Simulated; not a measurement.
An input:

Input:
```yaml
crystal:
  lattice:
    - [3.4166919398, 0.0, 0.0]
    - [-1.7083459699, 2.9589420168, 0.0]
    - [0.0, 0.0, 13.0177325956]
  atoms:
    - { symbol: Ta, position: [0.3333333333, 0.6666666667, 0.25] }
    - { symbol: Ta, position: [0.6666666667, 0.3333333333, 0.75] }
    - { symbol: Se, position: [0.3333333333, 0.6666666667, 0.8782946448] }
    - { symbol: Se, position: [0.6666666667, 0.3333333333, 0.1217053552] }
    - { symbol: Se, position: [0.6666666667, 0.3333333333, 0.3782946448] }
    - { symbol: Se, position: [0.3333333333, 0.6666666667, 0.6217053552] }
kpoints:
  mp_grid: { grid: [14, 14, 4] }
  band_path:
    path:
      - [[0.0, 0.0, 0.0], [0.5, 0.0, 0.0], [0.3333333333, 0.3333333333, 0.0], [0.0, 0.0, 0.0], [0.0, 0.0, 0.5], [0.5, 0.0, 0.5], [0.3333333333, 0.3333333333, 0.5], [0.0, 0.0, 0.5]]  # Γ-M-K-Γ-A-L-H-A
      - [[0.5, 0.0, 0.5], [0.5, 0.0, 0.0]]  # L-M
      - [[0.3333333333, 0.3333333333, 0.5], [0.3333333333, 0.3333333333, 0.0]]  # H-K
    npoints: 12
basis: { xc_grid: 2 }
hamiltonian:
  xc: pbesol
  pseudopotentials: { kind: paw }
scf:
  n_extra_bands: 12
  convergence: { dr2_threshold: 0.0000000001 }
  occupations: { method: gaussian, width: 0.05 }
checkpoint: { write: metal.run }
output:
  forces: true
  stress: true
  eigenvalues: true
  cutoff_correction: 700 eV
  dos:
    e_range: [-15.0, 12.0]
    de: 0.05
    nscf_kmesh: { grid: [21, 21, 5] }
    projected: { site_lists: { cell: [Se, Ta] } }
```

Task: How many symmetry operations and irreducible k-points will the run report?

Result: 24 operations, 72 of 784 k-points.

Task: With a cutoff of 420 eV, how many plane waves at Γ?

Result: 2575.

It took very roughly 110 core-seconds on shared server cores.

Space group P6_3/mmc. The workflow started from a Materials Project entry (that database holds measured and hypothetical structures alike); the Crystallography Open Database files this formula in space group No. 194, but the cells were not matched. Its standing as an ambient phase is unchecked. Symmetry was held in the PBEsol relaxation; whether a distortion lowers the energy is not shown. The run is not spin-polarised. A crystal of weakly bound layers computed without a dispersion correction: the cell and the soft elastic constants depend strongly on that. Spin–orbit coupling is left out wherever it is not named.

Potentials: the later of the program's two PAW sets.

The program is a plane-wave DFT code.
